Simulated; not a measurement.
According to PBE (plane waves, PAW), BeCdO$_{2}$ in the trigonal phase (P3m1; Cd on 1b, O on 1b, Be on 1c, O on 1c) relaxes to a = 3.087 Å, c = 5.482 Å. Against the elements it lies at -1.52 eV/atom, with no fitted shifts.

The Kohn–Sham gap is 0.82 eV (direct). The valence maximum lies at Γ and the conduction minimum at Γ. Gap from PBE with spin–orbit coupling: 0.82 eV. The electron mass is 0.22, 0.22, 0.24 mₑ (principal values).

An equation-of-state fit gives a bulk modulus of 107 GPa.

The start of the workflow was typed in or built on a structure type; neither database checked (COD, Materials Project) lists it. Its standing as an ambient phase is unchecked. The cell was relaxed with PBE under the symmetry of its start; whether a distortion lowers the energy is not shown. The references are the lowest solids computed at this level, not always the standard phases (solids in place of the gases). Scalar-relativistic: spin–orbit coupling is off unless named, which matters more the heavier the elements.

Potentials: the earlier of the program's two PAW sets.
